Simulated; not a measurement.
**BeRh (Pm-3m): what a change of settings does**

```xyz
2
Lattice="2.6860 0.0000 0.0000 0.0000 2.6860 0.0000 0.0000 0.0000 2.6860" Properties=species:S:1:pos:R:3 pbc="T T T"
Be    0.0000    0.0000    0.0000
Rh    1.3430    1.3430    1.3430
```

The cell was relaxed at 20 GPa.

Conventional cell: a = 2.686 Å, b = 2.686 Å, c = 2.686 Å, α = 90.00°, β = 90.00°, γ = 90.00°. Around Be (atom 1) lie 8 Rh at 2.33 Å. Around Rh (atom 2) lie 8 Be at 2.33 Å.

Computed, not measured; unless marked otherwise by PBEsol, PAW on the program's default frozen-core files (fitted under PBE), scalar-relativistic. k mesh 16×16×16, strains of ±0.003, Fermi-Dirac smearing of 0.100 eV, cutoff 420 eV. The cell was relaxed by PAW under this functional. This phase needn't be the one found at ambient conditions.

With these settings the run gives C11 = 544.4, C44 = 134.0 GPa and B_V = 312.9 GPa (relaxed ions).

**Question.** The run is repeated in the same cell with scf.occupations.method from fermi_dirac to cold. What moves, and by how much?

**Answer.** C11: -1.76 %; C44: -0.81 %; B_V: -0.14 %.

Known limits: frozen-core PAW files fitted under PBE, their cores solved anew for the functional of the run; responses of metals move with mesh and smearing.

Cost: of two timed runs behind this (inputs of 2 atoms), the shorter took 34 s of wall time and the longer 35 s, on one thread of Intel Xeon Platinum 8259CL (Skylake/Cascade Lake). Of these: PBEsol elastic-constant run, 34 s. The hosts were shared, and the program was a development build.
